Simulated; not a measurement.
La3Tl (Cu3Au type, space group No. 221) at seven volumes, DFT-PBE with PAW potentials, scaled uniformly. One row is withheld.

```tsv
V (Å³/atom)	P (GPa)
29.885	?
30.870	2.67
31.855	1.23
32.840	0.00
33.826	-1.05
34.811	-1.95
35.796	-2.72
```

Fit the shown pressures and predict the withheld one.

P = (3/2)B₀(x^(7/2) − x^(5/2))[1 + (3/4)(B′ − 4)(x − 1)] with x = (V₀/V)^(2/3). Least squares on the six rows gives V₀ = 32.841 Å³/atom, B₀ = 37.8 GPa, B′ = 4.22. At V = 29.885, x = 1.0649 and P = 4.35 GPa. The run itself gave 4.35 GPa.

Space group Pm-3m (Cu3Au type). The workflow started from an entry of the Crystallography Open Database (COD). Whether it is the stable phase at ambient conditions was not checked. The PBE relaxation kept the symmetry of its start; whether a distortion lowers the energy is not shown. Spin–orbit coupling is left out wherever it is not named.

Potentials: the later of the program's two PAW sets.
